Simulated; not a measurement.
Computed with an electronic-structure code, DFT PBE, scalar-relativistic, plane waves, PAW. Settings: cutoff 420 eV, Γ-centred meshes spaced at most about 0.3 Å⁻¹, and about 0.25 Å⁻¹ or finer for metals (2π included), Gaussian smearing. No spin polarisation.

These are static total energies at zero pressure.

Two forms of TiSi6Mo2 were relaxed alike.

A. Space group Fmmm (No. 69), orthorhombic, a = 4.572 Å, b = 7.954 Å, c = 13.648 Å. Ti has 10 Si at 2.63–2.65 Å and 4 Mo at 3.22 Å; Si on a site of symmetry m2m has 5 Si at 2.63–2.67 Å, 2 Mo at 2.64 Å, 3 Ti at 2.64–2.65 Å and 4 Si at 3.23 Å; around Si on a site of symmetry m lie 4 Mo at 2.63–2.66 Å, 5 Si at 2.63–2.65 Å, 1 Ti at 2.63 Å and 4 Si at 3.22–3.23 Å; Mo is surrounded by 10 Si at 2.63–2.66 Å, 2 Ti at 3.22 Å and 2 Mo at 3.23 Å.

B. Space group Immm (No. 71), orthorhombic, a = 3.210 Å, b = 7.986 Å, c = 9.686 Å. Ti is surrounded by 10 Si at 2.65–2.66 Å, 2 Ti at 3.21 Å and 2 Mo at 3.23 Å; Si on a site of symmetry m is surrounded by 3 Mo at 2.62–2.67 Å, 5 Si at 2.62–2.66 Å, 2 Ti at 2.65 Å and 4 Si at 3.21–3.28 Å; Si on a site of symmetry m2m is surrounded by 4 Mo at 2.63 Å, 5 Si at 2.66 Å, 1 Ti at 2.66 Å and 4 Si at 3.21 Å; around Mo lie 10 Si at 2.62–2.67 Å, 3 Mo at 3.21–3.23 Å and 1 Ti at 3.23 Å.

**Question.** Which arrangement of the elements on these sites is preferred, and by what margin?

**Answer.** They are level within the accuracy (1 meV/atom apart, with A the lower in these runs). The two share one framework of sites and differ in which element sits where. A has space group Fmmm (No. 69), 13.8 Å³/atom and no gap on its mesh; B has space group Immm (No. 71), 13.8 Å³/atom and no gap. Counting Si atoms around Mo and Ti (those within 1.25 times the shortest such distance or 1.15 times the sum of covalent radii, 1.27 where that leaves under three), A and B both have Ti 10, Mo 10. Both come from invented guesses. Shaken at random and relaxed again, A came back. Shaken at random and relaxed again, B came back.

For metals, differences of a few meV/atom aren't resolved.
